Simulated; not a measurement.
A run. Input:

Input:
```yaml
crystal:
  lattice:
    - [3.335, -2.24, 0.0]
    - [3.335, 2.24, 0.0]
    - [0.0, 0.0, 8.72]
  atoms:
    - { symbol: Br, position: [0.635, 0.365, 0.39] }
    - { symbol: Br, position: [0.865, 0.135, 0.89] }
    - { symbol: Br, position: [0.135, 0.865, 0.11] }
    - { symbol: Br, position: [0.365, 0.635, 0.61] }
kpoints:
  mp_grid: { grid: [7, 7, 3] }
basis: { xc_grid: 2 }
hamiltonian:
  xc: pbesol
  pseudopotentials: { paw: { folder: ./paw }, kind: paw }
scf:
  occupations: { method: gaussian, width: 0.05 }
relax:
  f_tol: 0.02
  max_steps: 150
  cell: {}
output: { eigenvalues: true }
```

Output (shortened):

```
Pseudopotential: Br, paw, valence charge 7
Functional definition: PBEsol
Crystal: 4 atoms, lattice volume = 130.284 Å³
Basis set: ecut = 420 eV, 2565 PW (Γ), exchange–correlation on 54×54×120 points (8 copies of the dense FFT grid, shifted against one another)
Bands: 18, of which v1, the nominal top of the filled ones, is band 14 counted from 1 (13 counted from 0)
Symmetry: 8 space group operations
Space group: Cmce (ITA 64), of the structure as read, at distance tolerance 5.1e-5 Å
k-points: 32 of 147
SCF 1 converged in 7 iterations: F = -10945.703084 eV  dr2 = 6.80e-9
relax step   1: F+E_penalty+E_count = -10945.70308378 eV  Δ(F+E_penalty+E_count) = +0.000e0 eV  max|allowed force component| = 9.475e-1 eV/Å  Δτ_max = 0.0000 Å  P = +0.978 GPa  Ω = 130.284 Å³  (7 SCF iters, dr2 threshold 1.00e-7 eV, accepted)
Crystal: 4 atoms, lattice volume = 121.054 Å³
Basis set: ecut = 420 eV, 2383 PW (Γ), exchange–correlation on 54×54×120 points (8 copies of the dense FFT grid, shifted against one another)
SCF 2 converged in 6 iterations: F = -10945.859998 eV  dr2 = 1.12e-8
relax step   2: F+E_penalty+E_count = -10945.85999765 eV  Δ(F+E_penalty+E_count) = -1.569e-1 eV  max|allowed force component| = 3.331e-1 eV/Å  Δτ_max = 0.0927 Å  P = +1.095 GPa  Ω = 121.054 Å³  energy of the carried Pulay correction = +5.471e-4 eV  (6 SCF …
Crystal: 4 atoms, lattice volume = 120.459 Å³
Basis set: ecut = 420 eV, 2353 PW (Γ), exchange–correlation on 54×54×120 points (8 copies of the dense FFT grid, shifted against one another)
SCF 3 converged in 6 iterations: F = -10945.913352 eV  dr2 = 1.59e-9
relax step   3: F+E_penalty+E_count = -10945.91335181 eV  Δ(F+E_penalty+E_count) = -5.335e-2 eV  max|allowed force component| = 1.054e-1 eV/Å  Δτ_max = 0.0476 Å  P = +0.236 GPa  Ω = 120.459 Å³  energy of the carried Pulay correction = +5.838e-4 eV  (6 SCF …
Crystal: 4 atoms, lattice volume = 117.832 Å³
Basis set: ecut = 420 eV, 2333 PW (Γ), exchange–correlation on 54×54×120 points (8 copies of the dense FFT grid, shifted against one another)
SCF 4 converged in 6 iterations: F = -10945.930437 eV  dr2 = 1.22e-9
relax step   4: F+E_penalty+E_count = -10945.93043671 eV  Δ(F+E_penalty+E_count) = -1.708e-2 eV  max|allowed force component| = 3.545e-3 eV/Å  Δτ_max = 0.0536 Å  P = +0.582 GPa  Ω = 117.832 Å³  energy of the carried Pulay correction = +7.478e-4 eV  (6 SCF …
Crystal: 4 atoms, lattice volume = 120.864 Å³
Basis set: ecut = 420 eV, 2369 PW (Γ), exchange–correlation on 54×54×120 points (8 copies of the dense FFT grid, shifted against one another)
SCF 5 converged in 6 iterations: F = -10945.935217 eV  dr2 = 2.99e-10
relax step   5: F+E_penalty+E_count = -10945.93521667 eV  Δ(F+E_penalty+E_count) = -4.780e-3 eV  max|allowed force component| = 5.122e-2 eV/Å  Δτ_max = 0.0108 Å  P = -0.107 GPa  Ω = 120.864 Å³  energy of the carried Pulay correction = +5.588e-4 eV  (6 SCF …
Crystal: 4 atoms, lattice volume = 121.680 Å³
SCF 6 converged in 6 iterations: F = -10945.937186 eV  dr2 = 1.09e-10
relax step   6: F+E_penalty+E_count = -10945.93718645 eV  Δ(F+E_penalty+E_count) = -1.970e-3 eV  max|allowed force component| = 3.067e-2 eV/Å  Δτ_max = 0.0095 Å  P = -0.080 GPa  Ω = 121.680 Å³  energy of the carried Pulay correction = +5.087e-4 eV  (6 SCF …
Crystal: 4 atoms, lattice volume = 122.497 Å³
Basis set: ecut = 420 eV, 2397 PW (Γ), exchange–correlation on 54×54×120 points (8 copies of the dense FFT grid, shifted against one another)
SCF 7 converged in 6 iterations: F = -10945.938657 eV  dr2 = 2.47e-10
relax step   7: F+E_penalty+E_count = -10945.93865747 eV  Δ(F+E_penalty+E_count) = -1.471e-3 eV  max|allowed force component| = 9.361e-3 eV/Å  Δτ_max = 0.0090 Å  P = -0.002 GPa  Ω = 122.497 Å³  energy of the carried Pulay correction = +4.589e-4 eV  (6 SCF …
Crystal: 4 atoms, lattice volume = 123.197 Å³
SCF 8 converged in 6 iterations: F = -10945.938776 eV  dr2 = 1.67e-11
relax step   8: F+E_penalty+E_count = -10945.93877612 eV  Δ(F+E_penalty+E_count) = -1.187e-4 eV  max|allowed force component| = 5.922e-3 eV/Å  Δτ_max = 0.0011 Å  P = +0.008 GPa  Ω = 123.197 Å³  energy of the carried Pulay correction = +4.166e-4 eV  (6 SCF …
Crystal: 4 atoms, lattice volume = 123.197 Å³
Basis set: ecut = 420 eV, 2397 PW (Γ), exchange–correlation on 60×60×120 points (8 copies of the dense FFT grid, shifted against one another)
SCF 9 converged in 8 iterations: F = -10945.938480 eV  dr2 = 5.45e-17
relax step   9: F+E_penalty+E_count = -10945.93848023 eV  Δ(F+E_penalty+E_count) = +2.959e-4 eV  max|allowed force component| = 6.081e-3 eV/Å  Δτ_max = 0.0000 Å  P = +0.013 GPa  Ω = 123.197 Å³  stress off target by 2.88e-2 GPa  SCF on the basis re-selected at …
SCF converged after 8 iterations
Stability not checked: this state was not tested for a lower state beside it, because too few of the mixer's solves of this state at the end of the SCF gave a …
Free energy (F): -10945.938480 eV
Harris-Foulkes:  -10945.938480 eV  (|F-HF|=3.64e-12)
Internal energy: -10945.938480 eV  (E = F + TS)
E sigma→0 (E₀):  -10945.938480 eV
Fermi energy:    3.200593 eV
--- Per-component energies (eV) ---
  E_band       = -91.263442
  E_kinetic    = 519.738557
  E_local      = -797.866111  (includes V_loc(G=0)·N_el)
  E_nonlocal   = 209.410449
  E_hartree    = 214.977402
  E_xc         = -773.888290
  E_vxc        = -429.124983  (∫ρ·V_xc dr)
  E_paw        = -9077.341753  (= ΣΔE_a)
  E_vpaw       = -23.376154  (= ΣTr[D̂ρ^β])
  E_aug_tail   = -0.000004  (compensation charges beyond the density's cutoff)
  E_ewald      = -1241.337814
  E_core_change = 0.369084  (= ΣΔE_core)
  E_smearing   =  0.000000  (= −TS)
  E_closure    =  0.000000  (closes the sum)
  Σ components = -10945.938480   (vs F -10945.938480, Δ=0.00e0)
--- Forces (eV/Å), atoms counted from 1 ---
  atom   1  Br     0.00000000    -0.00118068    -0.00608119
  atom   2  Br     0.00000000     0.00118068    -0.00608119
  atom   3  Br     0.00000000    -0.00118068     0.00608119
  atom   4  Br     0.00000000     0.00118068     0.00608119
  max |Σ_I F_I| component: 1.39e-17 eV/Å
--- Stress (GPa, compression-positive) ---
        0.021344       0.000000       0.000000
        0.000000      -0.011138       0.000000
        0.000000       0.000000       0.028810
  P = ⅓ Tr σ = 0.0130 GPa (0.130 kbar)
--- Band table (eV; the first three rows and the last of 32) ---
  k-point 0: bands = ["-13.5476", "-12.7715", "-11.4332", "-10.0083", "-2.7722", "-1.0814", "0.3758", "0.4917", "0.6094", "1.0024", "1.0375", "1.8631", "1.9372", "2.5880", "3.8779", "4.8630", "8.1125", "9.0678"]
  k-point 1: bands = ["-13.4127", "-13.0548", "-11.0046", "-10.3246", "-2.4094", "-1.6116", "0.5313", "0.5917", "0.7854", "0.8476", "1.1522", "1.6566", "2.1541", "2.4626", "3.9322", "4.4287", "8.4625", "8.9974"]
  k-point 2: bands = ["-13.4633", "-12.7493", "-11.3685", "-10.0959", "-2.7700", "-1.3500", "-0.2086", "0.0702", "0.4185", "0.9015", "1.5962", "1.8602", "2.2351", "2.4217", "3.8160", "4.7058", "8.6133", "9.4621"]
  k-point 31: bands = ["-13.1628", "-12.8555", "-10.8745", "-10.3274", "-2.4028", "-1.8782", "-1.1758", "-0.7140", "-0.1266", "0.5730", "0.9912", "1.1314", "1.7148", "1.9339", "4.1325", "4.5018", "10.0433", "10.7405"]
--- Relaxed structure (8 steps of the walk, 8 accepted, 1 SCFs on fresh bases) ---
  F+E_penalty+E_count = -10945.93848023 eV   max|allowed force component| = 6.081e-3 eV/Å   (the final SCF, on the basis selected at the relaxed cell)
  cell:  # Å, volume = 123.1965 Å³
    - [3.5881240848413354, -2.0153791556928025, 0.0]
    - [3.5881240848413354, 2.0153791556928025, 0.0]
    - [0.0, 0.0, 8.518128093600195]
  atoms:
    - { symbol: Br, position: [0.6546577141501564, 0.34534228584984367, 0.37995632329740314] }
    - { symbol: Br, position: [0.8453422858498436, 0.15465771415015644, 0.8799563232974031] }
    - { symbol: Br, position: [0.15465771415015644, 0.8453422858498436, 0.12004367670259673] }
    - { symbol: Br, position: [0.34534228584984367, 0.6546577141501564, 0.6200436767025967] }
```

Cost: very roughly 30 core-seconds on shared cores.

The PBEsol relaxation kept the symmetry of its start. The substance is a gas or liquid at ambient conditions; this is its low-temperature solid. A crystal of weakly bound units computed without a dispersion correction: the cell and the soft elastic constants depend strongly on that. Scalar-relativistic: spin–orbit coupling is off unless named, which matters more the heavier the elements.

Potentials: the earlier of the program's two PAW sets. The files were generated under PBE; for other functionals the program regenerates the frozen cores, and for LDA and PBEsol the local potential too.

The program is a plane-wave DFT code.
